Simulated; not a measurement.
One stationary structure of Ru. Space group P6₃/mmc (No. 194), hcp (Mg type). Level of theory: r2SCAN (plane waves to 500 eV, PAW, scalar-relativistic).

Space group P6₃/mmc (No. 194); a = b = 2.706 Å, c = 4.262 Å, α = β = 90.00°, γ = 120.00°

```
atom  site  symmetry       x       y       z
----  ----  --------  ------  ------  ------
Ru      2c      -6m2  0.3333  0.6667  0.2500
```

* **Volume per atom**: 13.51 Å³
* **Density**: 12.42 g/cm³
* **Band gap**: no gap (metallic)
* **Density of states at the Fermi level**: about 0.77 states/eV/atom (0.05 eV Fermi–Dirac broadening, 20×20×11 k-mesh)
* **Shortest distances**: Ru–Ru 2.64 Å
* **k-mesh**: 20×20×11

No spin polarisation in the result.

The run could not lose the symmetry of its start.

It was reached from a disturbed copy of a Im-3m (No. 229) cell (bcc (W type)), against which it lies -0.65 eV/atom.
